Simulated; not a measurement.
Data:

PrN:
```xyz
2
Lattice="0.0000 2.4847 2.4847 2.4847 0.0000 2.4847 2.4847 2.4847 0.0000" Properties=species:S:1:pos:R:3 pbc="T T T"
N      2.4847     2.4847     2.4847
Pr     0.0000     0.0000     0.0000
```
The run is spin-polarised, in the one order tried: ferromagnetic.

This is the PBEsol-relaxed structure.

All from PBEsol (plane waves, PAW), unless another level is named. Give the Bader charges.

N -1.61, Pr +1.61 e.

Space group Fm-3m (rock salt). The workflow started from an entry of the Crystallography Open Database (COD). Whether it is the stable phase at ambient conditions was not checked. The cell was relaxed with PBEsol under the symmetry of its start; whether a distortion lowers the energy is not shown. The final state is ferromagnetic, the only order run, not a proven ground state. The cell computed holds one magnetic atom, so no antiferromagnetic order was within reach. The 4f shell is in the valence, and the state reached may lie above the lowest one. No Hubbard U is applied. Scalar-relativistic: spin–orbit coupling is off unless named, which matters more the heavier the elements.

Potentials: the later of the program's two PAW sets.
